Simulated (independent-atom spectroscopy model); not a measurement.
Data sheet for EuSi₂Pd₂ from an independent-atom model

Density 7.826 g/cm³ (from a DFT-relaxed cell); formula mass 421 g/mol; mass fractions Eu 36.1 %, Si 13.3 %, Pd 50.5 %.

**Photoelectron survey.** Simulated survey. Each area is atoms × Dirac-Hartree-Slater cross section × dipole angular factor (unpolarised light) × TPP-2M mean free path, with flat transmission and tabulated elemental binding energies, so there are no chemical shifts. The TPP-2M gap parameter is set to 0, which shortens the paths if the solid is an insulator. At this photon energy non-dipole terms are ignored and TPP-2M is extrapolated. Listed are full shells bound by more than 14 eV, with kinetic energy above 150 eV and area above 1 % of the strongest (a doublet is listed only if both partners pass the cuts on binding and kinetic energy, and then whole if its stronger partner passes 1 %); Auger lines and the 2s levels of N, O and F are left out, and shallow levels are bands in real solids.

Conditions: photon energy 5414.7 eV, 90° between source and analyser.

```
binding energy (eV)  assignment  relative intensity
               22.0       Eu 5p                 2.1
               50.9    Pd 4p3/2                 4.4
               55.7    Pd 4p1/2                 2.5
               87.1       Pd 4s                 3.9
              127.7    Eu 4d5/2                 5.3
              133.0    Eu 4d3/2                 3.9
              149.7       Si 2s                 2.8
              257.0    Eu 4p3/2                 9.7
              284.0    Eu 4p1/2                 5.3
              335.2    Pd 3d5/2                 7.4
              340.5    Pd 3d3/2                 5.3
              360.0       Eu 4s                 5.3
              532.3    Pd 3p3/2                26.3
              559.9    Pd 3p1/2                14.4
              671.6       Pd 3s                18.5
             1127.5    Eu 3d5/2                25.2
             1158.6    Eu 3d3/2                18.5
             1481.0    Eu 3p3/2                36.4
             1614.0    Eu 3p1/2                19.1
             1800.0       Eu 3s                16.1
             1839.0       Si 1s                33.4
             3173.0    Pd 2p3/2               100.0
             3330.0    Pd 2p1/2                52.1
             3604.0       Pd 2s                41.8
```

**Photon attenuation.** Calculated by the mixture rule from the Elam, Ravel and Sieber tables (narrow beam).

```
hν (keV)  μ/ρ (cm²/g)  half-value layer (mm)  photo (%)  coherent (%)  incoherent (%)
      10        155.6                0.00569       98.3           1.7             0.0
      13        77.39                 0.0114       97.3           2.6             0.1
    15.3        50.23                 0.0176       96.5           3.3             0.2
      50        11.21                 0.0790       96.2           2.8             1.0
    73.9        4.009                  0.221       92.9           4.1             3.0
     100        1.818                  0.487       88.2           5.4             6.4
   122.1        1.095                  0.809       83.4           6.3            10.3
     200       0.3559                   2.49       63.5           7.9            28.6
     356       0.1407                   6.30       32.8           6.7            60.4
```

**Electron-excited X-ray lines.** Line intensities are computed for a thin foil, without absorption or detector efficiency. Only a fixed set of main lines is modelled (Kα, Kβ; from Sc Lℓ, Lη, Lα, Lβ1-4,6,15, Lγ1-3; from Gd Mα and Mβ, which are rough), and Siegbahn partners within 80 eV are merged at their weighted mean. Lines under 0.5 % are left out.

Conditions: 200 keV beam, spectrum up to 20 keV.

```tsv
energy (keV)	assignment	relative intensity
1.740	Si Kα1,2	82.2
1.836	Si Kβ1,3	2.3
2.503	Pd Lℓ	3.7
2.660	Pd Lη	1.1
2.838	Pd Lα1,2	100.0
2.990	Pd Lβ1	37.1
3.062	Pd Lβ3,4	8.6
3.087	Pd Lβ6	0.69
3.172	Pd Lβ2,15	8.1
3.329	Pd Lγ1	3.1
3.553	Pd Lγ2,3	1.5
5.177	Eu Lℓ	1.9
5.817	Eu Lη	0.55
5.843	Eu Lα1,2	45.7
6.438	Eu Lβ4	3.0
6.457	Eu Lβ1	20.3
6.571	Eu Lβ3	4.4
6.844	Eu Lβ2,15	7.6
7.484	Eu Lγ1	3.5
7.784	Eu Lγ2,3	1.8
```

**X-ray optical constants.** Computed refractive index n = 1 − δ + iβ (Henke tables, independent atoms, no near-edge structure). The attenuation length counts photoabsorption alone, and no critical angle is given where β exceeds 0.3 δ.

```
hν (eV)          δ          β  attenuation length (μm)  critical angle (°)
   77.3  6.866e-02  5.027e-02                   0.0254                   –
    277  7.346e-03  3.495e-03                    0.102                   –
 1253.6  6.732e-04  3.286e-04                    0.239                   –
   1740  3.904e-04  1.144e-04                    0.496                1.60
   2030  2.990e-04  8.222e-05                    0.591                1.40
 2293.2  2.389e-04  5.415e-05                    0.795                1.25
   2680  1.746e-04  3.142e-05                     1.17                1.07
12398.4  9.154e-06  5.394e-07                     14.8               0.245
  13600  7.602e-06  3.825e-07                     19.0               0.223
```

The total electron density is 2.05 per Å³.
